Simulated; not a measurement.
Li$_{2}$S (anti-fluorite, Fm-3m) at seven volumes, the unnamed program at the r²SCAN level (PAW), scaled uniformly. One row is withheld.

```csv
V (Å³/atom),P (GPa),gap on the k-mesh (eV)
13.973,4.80,3.80
14.433,2.96,3.83
14.894,?,?
15.355,0.01,3.87
15.815,-1.18,3.89
16.276,-2.20,3.90
16.737,-3.08,3.91
```

Problem. Fit the shown pressures and predict the withheld one.

Solution. P = (3/2)B₀(x^(7/2) − x^(5/2))[1 + (3/4)(B′ − 4)(x − 1)] with x = (V₀/V)^(2/3). Least squares on the six rows gives V₀ = 15.357 Å³/atom, B₀ = 42.3 GPa, B′ = 3.88. At V = 14.894, x = 1.0206 and P = 1.37 GPa. The run itself gave 1.37 GPa.

Problem. Do the same for the gap.

Solution. A parabola in y = ln(V/V₀) gives E_g = 3.87 + (0.6)y + (-2)y² eV; at y = -0.0306 that is 3.85 eV. The run gave 3.85 eV.

Symmetry was held in the r²SCAN relaxation.

Potentials: the later of the program's two PAW sets.
